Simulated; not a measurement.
**Ni started on a Si site in α-quartz SiO2, 72 atoms, charge −1**

Computed with DFT, PBEsol, PAW, plane waves.

Command:

```sh
dft run in.yaml --threads 2 --pin off --max-ram 30400MiB --runs-dir r --events-out ev --progress --plain --backend cuda --devices 0, --max-vram 18GiB
```

The input less its lattice and atoms (starting moments on atoms near the defect: 1 μB in all):

```yaml
crystal:
  symmetry: { detect: false }
kpoints:
  mp_grid: { grid: [1, 1, 1], shift: [0.25, 0.25, 0.25] }
hamiltonian:
  xc: pbesol
total_charge: -1
magnetization:
  spin_polarized: true
scf:
  occupations: { method: fermi_dirac, width: 0.01 }
relax:
  f_tol: 0.03
  max_steps: 80
  escape_saddle: false
  adjacent_minimum: "off"
output:
  forces: true
  eigenvalues: true
  populations: true
  charged_corrections: { epsilon: 4.5 }
  write_density: true
  write_potential: true
  elf: true
  volumetric_format: npy
```

Start:

```xyz
72
Lattice="9.9016 0.0000 0.0000 -4.9508 8.5751 0.0000 0.0000 0.0000 10.8859" Properties=species:S:1:pos:R:3 pbc="T T T"
Si   -2.6121    8.5611    1.8326
Si   -2.6082    8.5549    7.2450
Si   -0.1603    4.2573    1.7926
Si   -0.1322    4.2974    7.2610
Si    2.3279    8.5524    1.8130
Si    7.2901    0.0049    7.2721
Si    4.8087    4.2947    1.8215
Si    4.7984    4.3055    7.2693
Si   -1.1390    2.0214    3.6034
Si    8.7388    2.0118    9.0707
Si   -3.6383    6.3335    3.6290
Si    6.2767    6.2746    9.0865
Si    3.7612    2.0392    3.6190
Si    3.7731    2.0358    9.0778
Si    1.3232    6.3271    3.5924
Si    1.3112    6.3040    9.0742
Si    1.3054    2.2800   10.8758
Si   -1.1851    6.6062   10.8813
Si   -1.1639    6.5320    5.4441
Si    6.2650    2.3082    0.0022
Si    6.2301    2.2645    5.4287
Si    3.7607    6.5281    0.0216
Si    3.7857    6.5626    5.4151
Ni    1.3196    2.2777    5.4796
O     1.3315    1.1409    1.1207
O     1.4257    1.0963    6.6234
O    -1.0990    5.4461    1.1780
O    -1.0932    5.4375    6.6246
O     6.3204    1.1186    1.1554
O     6.3260    1.1598    6.6331
O     3.8919    5.4402    1.1457
O     3.8872    5.4365    6.6175
O     3.2713    0.6456    2.9673
O     3.2615    0.6293    8.4121
O     0.7804    4.9117    2.9985
O     0.7961    4.9442    8.4147
O     8.2583    0.6307    2.9525
O     8.2200    0.6010    8.4106
O     5.7210    4.9222    2.9583
O     5.7536    4.9369    8.4170
O     2.7579    2.5061    4.7916
O     2.7662    2.5122   10.3012
O     0.3119    6.8226    4.8138
O     0.3050    6.8232   10.2417
O     7.7226    2.5479    4.8093
O     7.7184    2.4657   10.2460
O     5.2352    6.8262    4.7827
O     5.2246    6.8328   10.2427
O     0.3157    1.7683    4.3071
O     0.3084    1.8116    9.6924
O    -2.1599    6.0713    4.2545
O    -2.1703    6.0578    9.7230
O     5.2633    1.7569    4.2954
O     5.2299    1.7893    9.7604
O     2.8020    6.0656    4.2669
O     2.7887    6.0354    9.7435
O    -1.0946    3.1566    2.4472
O    -1.0845    3.1560    7.9110
O    -3.5868    7.4205    2.4822
O    -3.5928    7.4471    7.8882
O     3.8272    3.1085    2.4903
O     3.8597    3.1780    7.9263
O     1.3832    7.4211    2.4631
O     1.3816    7.4255    7.9194
O     0.7465    3.6742    0.6670
O     0.7689    3.6332    6.0886
O    -1.6806    7.9782    0.6739
O    -1.7072    7.9481    6.1587
O     5.7578    3.6698    0.6488
O     5.7238    3.6592    6.1120
O     3.2750    7.9213    0.6279
O     3.2612    7.9128    6.0937
```

Steps:

```tsv
step	energy less the first (eV)	largest force component (eV/Å)
start	0.000	7.902
1	-2.469	3.925
2	-3.921	1.119
3	-4.045	0.369
4	-4.099	0.099
5	-4.102	0.025
```

End:

```
Si Ni O
1.0
     9.90164    0.00000    0.00000
    -4.95082    8.57507    0.00000
     0.00000    0.00000   10.88588
Si Ni O
23 1 48
Direct
  0.23868 0.00405 0.17087
  0.23078 0.00449 0.67016
  0.23089 0.49787 0.16803
  0.23611 0.51020 0.66411
  0.73005 0.99692 0.16778
  0.73575 0.99940 0.66712
  0.73701 0.49731 0.16492
  0.73445 0.49264 0.66361
  0.00421 0.23110 0.33042
  0.00366 0.23890 0.82964
  0.99927 0.73610 0.33343
  0.99651 0.73039 0.83272
  0.50995 0.23664 0.33644
  0.49751 0.23123 0.83256
  0.49243 0.73481 0.33696
  0.49688 0.73703 0.83566
  0.26675 0.26708 0.00023
  0.26298 0.76569 0.00246
  0.26199 0.77255 0.50475
  0.76533 0.26330 0.99810
  0.77210 0.26212 0.49590
  0.76089 0.76124 0.00027
  0.75875 0.75900 0.50025
  0.27292 0.27321 0.50030
  0.20956 0.13437 0.10592
  0.19668 0.13937 0.62901
  0.20413 0.63219 0.10750
  0.20475 0.64990 0.61848
  0.70450 0.13014 0.10375
  0.70664 0.13030 0.60357
  0.70454 0.62873 0.10606
  0.70521 0.62638 0.60553
  0.37038 0.07549 0.27710
  0.36382 0.06561 0.77854
  0.35942 0.57342 0.27662
  0.36087 0.57654 0.77804
  0.86000 0.07108 0.27435
  0.86940 0.07538 0.77212
  0.86996 0.57416 0.27057
  0.86399 0.56735 0.77301
  0.46171 0.30354 0.45136
  0.42800 0.29620 0.93813
  0.42274 0.79825 0.44305
  0.42655 0.79783 0.94318
  0.93717 0.28993 0.44342
  0.92694 0.29376 0.93694
  0.91971 0.79012 0.43758
  0.92142 0.78958 0.93818
  0.13911 0.19701 0.37150
  0.13415 0.20993 0.89448
  0.13027 0.70718 0.39700
  0.12971 0.70495 0.89693
  0.64946 0.20506 0.38216
  0.63185 0.20447 0.89306
  0.62619 0.70551 0.39492
  0.62804 0.70431 0.89473
  0.06529 0.36433 0.22219
  0.07494 0.37067 0.72346
  0.07519 0.86965 0.22834
  0.07071 0.86014 0.72601
  0.57644 0.36134 0.22246
  0.57299 0.35961 0.72387
  0.56709 0.86447 0.22763
  0.57393 0.87002 0.73007
  0.29570 0.42821 0.06247
  0.30279 0.46193 0.54905
  0.29377 0.92737 0.06370
  0.28991 0.93768 0.55719
  0.79768 0.42700 0.05730
  0.79797 0.42290 0.55764
  0.78899 0.92180 0.06216
  0.78982 0.91992 0.56293
```

Self-consistency was reached.

Time: 31 s of wall time on one NVIDIA H100 with 2 processor threads, on a host shared with other runs; peak host memory 1.5 GiB.

Task: How much energy did the relaxation gain, and which atom moved most?

Result: 4.10 eV in 5 steps, from a start with small random displacements; atom 66 (O) moved 0.35 Å, the median atom 0.07 Å (drift of the whole cell removed).

The moment started at 1 μB and ended at 3.0 μB; no other spin state is shown. The one k point has no symmetry partners, which can distort the end along one axis.
